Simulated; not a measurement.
Geometry optimisation: input, command and trajectory.

```yaml
crystal:
  lattice:
    - [0.0, 4.381326, 4.381326]
    - [4.381326, 0.0, 4.381326]
    - [4.381326, 4.381326, 0.0]
  atoms:
    - { symbol: K, position: [0.75, 0.75, 0.75] }
    - { symbol: K, position: [0.25, 0.25, 0.25] }
    - { symbol: Ag, position: [0.5, 0.5, 0.5] }
    - { symbol: Pd, position: [0.0, 0.0, 0.0], spin: 0.75 }
    - { symbol: F, position: [0.761311, 0.238689, 0.238689] }
    - { symbol: F, position: [0.238689, 0.238689, 0.761311] }
    - { symbol: F, position: [0.238689, 0.761311, 0.761311] }
    - { symbol: F, position: [0.238689, 0.761311, 0.238689] }
    - { symbol: F, position: [0.761311, 0.238689, 0.761311] }
    - { symbol: F, position: [0.761311, 0.761311, 0.238689] }
basis:
  ecutwfc: 420
kpoints:
  mp_grid: { grid: [8, 8, 8] }
hamiltonian:
  xc: pbe
scf:
  occupations: { method: gaussian, width: 0.1 }
output:
  forces: true
  stress: true
  eigenvalues: true
  populations: true
magnetization:
  spin_polarized: true
relax:
  adjacent_minimum: "off"
  f_tol: 0.01
  max_steps: 40
```

```bash
dft run input.yaml --threads 2 --pin off --max-ram 5120MiB --backend cpu --events-out ev --progress --plain --runs-dir out
```

Level of theory: DFT PBE, scalar-relativistic, plane waves, PAW.

Of 3 frames 3 are shown, positions in Å and forces in eV/Å; the SCF threshold varies from step to step.

```xyz
10
Lattice="0.0000 4.3813 4.3813 4.3813 0.0000 4.3813 4.3813 4.3813 0.0000" Properties=species:S:1:pos:R:3:forces:R:3 pbc="T T T" step=1 free_energy_over_end_meV_per_atom=0.15
K     6.5720    6.5720    6.5720    0.0000    0.0000    0.0000
K     2.1907    2.1907    2.1907    0.0000    0.0000    0.0000
Ag    4.3813    4.3813    4.3813    0.0000    0.0000    0.0000
Pd    0.0000    0.0000    0.0000    0.0000    0.0000    0.0000
F     2.0915    4.3813    4.3813   -0.0698    0.0000    0.0000
F     4.3813    4.3813    2.0915    0.0000    0.0000   -0.0698
F     6.6711    4.3813    4.3813    0.0698    0.0000    0.0000
F     4.3813    2.0915    4.3813    0.0000   -0.0698    0.0000
F     4.3813    6.6711    4.3813    0.0000    0.0698    0.0000
F     4.3813    4.3813    6.6711    0.0000    0.0000    0.0698
10
Lattice="0.0000 4.3813 4.3813 4.3813 0.0000 4.3813 4.3813 4.3813 0.0000" Properties=species:S:1:pos:R:3:forces:R:3 pbc="T T T" step=2 free_energy_over_end_meV_per_atom=0.04
K     6.5720    6.5720    6.5720    0.0000    0.0000    0.0000
K     2.1907    2.1907    2.1907    0.0000    0.0000    0.0000
Ag    4.3813    4.3813    4.3813    0.0000    0.0000    0.0000
Pd    0.0000    0.0000    0.0000    0.0000    0.0000    0.0000
F     2.0881    4.3813    4.3813   -0.0355    0.0000    0.0000
F     4.3813    4.3813    2.0881    0.0000    0.0000   -0.0355
F     6.6745    4.3813    4.3813    0.0355    0.0000    0.0000
F     4.3813    2.0881    4.3813    0.0000   -0.0355    0.0000
F     4.3813    6.6745    4.3813    0.0000    0.0355    0.0000
F     4.3813    4.3813    6.6745    0.0000    0.0000    0.0355
10
Lattice="0.0000 4.3813 4.3813 4.3813 0.0000 4.3813 4.3813 4.3813 0.0000" Properties=species:S:1:pos:R:3:forces:R:3 pbc="T T T" step=3 free_energy_over_end_meV_per_atom=0.00
K     6.5720    6.5720    6.5720    0.0000    0.0000    0.0000
K     2.1907    2.1907    2.1907    0.0000    0.0000    0.0000
Ag    4.3813    4.3813    4.3813    0.0000    0.0000    0.0000
Pd    0.0000    0.0000    0.0000    0.0000    0.0000    0.0000
F     2.0846    4.3813    4.3813    0.0003    0.0000    0.0000
F     4.3813    4.3813    2.0846    0.0000    0.0000    0.0003
F     6.6781    4.3813    4.3813   -0.0003    0.0000    0.0000
F     4.3813    2.0846    4.3813    0.0000    0.0003    0.0000
F     4.3813    6.6781    4.3813    0.0000   -0.0003    0.0000
F     4.3813    4.3813    6.6781    0.0000    0.0000   -0.0003
```

Time: 3.2 min on 2 threads of AMD EPYC (Zen 3), on a shared host, peak memory 0.8 GiB.